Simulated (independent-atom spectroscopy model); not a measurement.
Calculated: angle-resolved photoelectron peak ratio of a uniform film on a substrate, with effective attenuation lengths from TPP-2M inelastic mean free paths (nominal band gaps) corrected for elastic scattering by the single-scattering albedo, Dirac-Hartree-Slater cross sections, magic-angle geometry in the dipole approximation. Angles are from the surface normal. Film WO₃ (6.74 g/cm³) on InP (4.81 g/cm³), photon energy 1253.6 eV, peaks O 1s (film) and In 3d5/2 (substrate).

Attenuation lengths: 1.19 nm for the film peak in the film, 1.30 nm for the substrate peak in the film and 1.61 nm in the substrate.

**Question.** The model is R = R∞·[1 − exp(−d/(L_f cos θ))]/exp(−d/(L_s cos θ)), with L_f and L_s the lengths of the film and substrate peaks in the film, and R∞ = 0.4277 the ratio of the two bulk signals. How thick is the film?

| emission angle (°) | film/substrate ratio |
| --- | --- |
| 0 | 10.6 |
| 10 | 11.2 |
| 20 | 13.2 |
| 30 | 17.8 |
| 40 | 29.2 |
| 45 | 41.6 |
| 50 | 66.0 |
| 55 | 122 |

**Answer.** d = 4.2 nm. At normal emission 1 − exp(−d/L_f) = 0.971 and exp(−d/L_s) = 0.0391, which gives R ≈ 10.6.
